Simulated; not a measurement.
## Relaxing LuTh

The computed numbers are results of PBEsol, scalar-relativistic (no spin polarisation) in a plane-wave PAW code at 420 eV, 10×10×10 k-mesh, Gaussian smearing of 0.05 eV; PAW files: the program's generated set soft_2.

The chain of runs began from a structure of the Materials Project database, expanded in volume; all values here are this work's own. Such entries can be computed or ordered models and not known phases.

The start:

```yaml
crystal:
  lattice:
    - [1.81284, 1.04664, 5.80279]
    - [-1.81284, 1.04664, 5.80279]
    - [0.00000, -2.09329, 5.80279]
  atoms:
    - { symbol: Lu, position: [0.00000, 0.00000, 0.00000] }
    - { symbol: Th, position: [0.50000, 0.50000, 0.50000] }
```

The first steps of the search for zero pressure:

| run | level | k-mesh | kind | V (Å³/atom) | P (GPa) | gap on the mesh (eV) |
| --- | --- | --- | --- | --- | --- | --- |
| 1 | PBEsol | 6×6×6 | fixed cell | 33.03 | -5.9 | metal |

In a fixed cell the atoms aren't relaxed, so its pressure can be far from that of the relaxed cell at the same volume.

(1) At which volume does PBEsol reach zero pressure?

Answer:

(1) 28.90 Å³/atom, about 12.5 % under the start.

The steps that followed:

| run | level | k-mesh | kind | V (Å³/atom) | P (GPa) | E − E(final) (meV/atom) | gap on the mesh (eV) |
| --- | --- | --- | --- | --- | --- | --- | --- |
| 2 | PBEsol | 6×6×6 | shape and atoms relaxed, volume fixed | 33.03 | -5.9 | – | metal |
| 3 | PBEsol | 6×6×6 | shape and atoms relaxed, volume fixed | 31.73 | -4.4 | – | metal |
| 4 | PBEsol | 6×6×6 | shape and atoms relaxed, volume fixed | 30.14 | -2.1 | – | metal |
| 5 | PBEsol | 6×6×6 | shape and atoms relaxed, volume fixed | 29.00 | -0.1 | – | metal |
| 6 | PBEsol | 10×10×10 | shape and atoms relaxed, volume fixed | 29.00 | -0.2 | 0.1 | metal |
| 7 | PBEsol | 10×10×10 | shape and atoms relaxed, volume fixed | 28.90 | 0.0 | 0.0 | metal |

Cell and atoms are those of this level's equilibrium.

The final structure (symmetry read at 0.01 Å). Symmetry: R-3m, No. 166, trigonal system. The conventional cell has a = 3.470 Å, b = 3.470 Å, c = 16.626 Å, α = 90.00°, β = 90.00°, γ = 120.00°. Around Lu (site symmetry -3m) lie 6 Th at 3.42 Å and 6 Lu at 3.47 Å. Th (site symmetry -3m) is surrounded by 6 Lu at 3.42 Å and 6 Th at 3.47 Å. (Neighbours are counted to 15 % beyond the shortest distance.)

- At the final geometry the gap, band path included, is zero (metallic).
- Against the elements' standard states, run alike and uncorrected, the formation energy is 0.05 eV/atom, so this structure is unstable against them at this level.
- The runs in the table took roughly 2.9 core-minutes.

**What lies behind the numbers.**

With 37 valence electrons in the calculation's cell and no magnetic order, the bands, two electrons each, can't all be full or empty: band theory demands a metal. (Only strong correlation, outside this picture, could make a Mott insulator of it.)

No spin–orbit coupling, a notable omission for heavy elements.
